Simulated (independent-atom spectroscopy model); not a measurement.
## Angle-resolved photoemission from 1.5 nm Si₃N₄ on SiC

Calculated: angle-resolved photoelectron peak ratio of a uniform film on a substrate, with effective attenuation lengths from TPP-2M inelastic mean free paths (nominal band gaps) corrected for elastic scattering by the single-scattering albedo, Dirac-Hartree-Slater cross sections, magic-angle geometry in the dipole approximation. Angles are from the surface normal. Film Si₃N₄ (2.87 g/cm³) on SiC (3.21 g/cm³), photon energy 1486.7 eV, peaks N 1s (film) and C 1s (substrate).

Attenuation lengths: 2.33 nm for the film peak in the film, 2.55 nm for the substrate peak in the film and 2.32 nm in the substrate.

The ratio is R = R∞·[1 − exp(−d/(L_f cos θ))]/exp(−d/(L_s cos θ)), with L_f and L_s the first two lengths and R∞ = 1.862 the ratio of the bulk signals, which holds the third.

```csv
emission angle (°),film/substrate ratio
0,1.59
10,1.63
20,1.73
30,1.93
40,2.28
45,2.56
50,2.95
55,3.51
```
